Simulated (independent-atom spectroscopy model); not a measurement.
Simulated: angle-resolved photoelectron peak ratio of a uniform film on a substrate, with effective attenuation lengths from TPP-2M inelastic mean free paths (nominal band gaps) corrected for elastic scattering by the single-scattering albedo, Dirac-Hartree-Slater cross sections, magic-angle geometry in the dipole approximation. Angles are from the surface normal. Film AlAs (3.6 g/cm³) on Si (2.33 g/cm³), photon energy 1486.7 eV, peaks As 3p3/2 (film) and Si 2s (substrate).

Attenuation lengths: 2.60 nm for the film peak in the film, 2.59 nm for the substrate peak in the film and 2.75 nm in the substrate.

Q: The model is R = R∞·[1 − exp(−d/(L_f cos θ))]/exp(−d/(L_s cos θ)), with L_f and L_s the lengths of the film and substrate peaks in the film, and R∞ = 1.131 the ratio of the two bulk signals. How thick is the film?

```csv
emission angle (°),film/substrate ratio
0,21.9
10,23.0
20,26.8
30,35.5
40,56.6
45,79.0
50,122
55,215
```

A: d = 7.8 nm. At normal emission 1 − exp(−d/L_f) = 0.950 and exp(−d/L_s) = 0.0491, which gives R ≈ 21.9.
